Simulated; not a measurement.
This input for PaH (rocksalt structure) was spoiled on purpose:

```yaml
crystal:
  lattice:
    - [0.0, 2.46575064, 2.46575064]
    - [2.46575064, 0.0, 2.46575064]
    - [2.46575064, 2.46575064, 0.0]
  atoms:
    - { symbol: Pa, position: [0.5, 0.5, 0.5], spin: 2.0 }
    - { symbol: H, position: [0.0, 0.0, 0.0] }
basis:
  ecutwfc: 500
  ecutrho_ratio: 4
kpoints:
  mp_grid: { grid: [12, 12, 12] }
hamiltonian:
  xc: r2scan
scf:
  max_iter: 50
output:
  forces: true
  stress: true
magnetization:
  spin_polarized: true
```

Launched as:
```sh
dft run input.yaml --threads 2 --pin off --max-ram 3072MiB --backend cpu --events-out ev --progress --plain --runs-dir out
```

What is wrong with it?

No occupation method. Against the sound input: scf.occupations: {"method": "gaussian", "width": 0.05} → null (the cap on iterations is only a precaution).

What the program printed:

```
Error: YAML parse error: `scf.occupations.method` is required: fixed only where the cell keeps a band gap throughout the run, explicit beside scf.occupations.values (under evaluate: without them), else a smearing such as fermi_dirac (scf.occupations.width is optional; its entry in the input reference gives the default)
```

The input was refused before any iteration. It ran for 0.02 s on 2 threads of Arm Neoverse V1 (shared host), peak memory 0.023 GiB. The run before the change (r²SCAN, 500 eV, 12×12×12 mesh) gave:

```tsv
run	P (GPa)	gap on the mesh (eV)	cell moment (μB)	largest force component (eV/Å)
sound	0.0	metal	0.00	0.000
```

The two runs also differ in their start: the sound one had the moments 0.05, 0.00 μB typed, and went on from the state of an earlier run.

This is a trial structure made by placing the elements on a prototype's sites, so it needn't be the stable form.

Of that run: The run wasn't fully tested for a lower electronic state. A displaced or strained copy of the relaxed cell lay 1.0 meV/atom lower, so on this mesh the structure isn't a minimum; in a metal a finer mesh can change so small a difference.
